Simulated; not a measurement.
Monolayer HfN$_{4}$Si$_{2}$ (MA2Z4 (octahedral core, outer Z over the far inner Z)-type, P-3m1 in the vacuum cell, 7 atoms) under equal strain ε along x and y, atoms relaxed, the unnamed program at the r²SCAN+D4 level (PAW). Strained cells keep size and symmetry, so buckling is not allowed; words on stability below refer to the unstrained layer.

| ε (%) | tension xx (N/m) | gap on the k-mesh (eV) |
|---|---|---|
| -4 | -29.01 | 0.90 |
| -2 | ? | ? |
| 0 | 0.01 | 1.51 |
| 2 | 11.16 | 1.72 |
| 4 | 20.35 | 1.87 |

Question: Fit the shown tensions and predict the withheld one.

Answer: A parabola gives σ = -0.04 + 616.6ε + (-2689)ε² N/m, whose slope estimates C11 + C12. At ε = -0.02 that is -13.45 N/m. The run itself gave -13.32 N/m.

Question: Do the same for the gap, with a straight line.

Answer: E_g = 1.44 + (12.34)ε eV gives 1.19 eV. The run gave 1.24 eV.

The layer was typed in or built on a layer type; whether it exists free-standing was not checked. The r²SCAN+D4 relaxation kept the symmetry of its start; its stability against distortions is not shown here. The run is not spin-polarised. Scalar-relativistic: spin–orbit coupling is off unless named, which matters more the heavier the elements.

Potentials: the later of the program's two PAW sets.
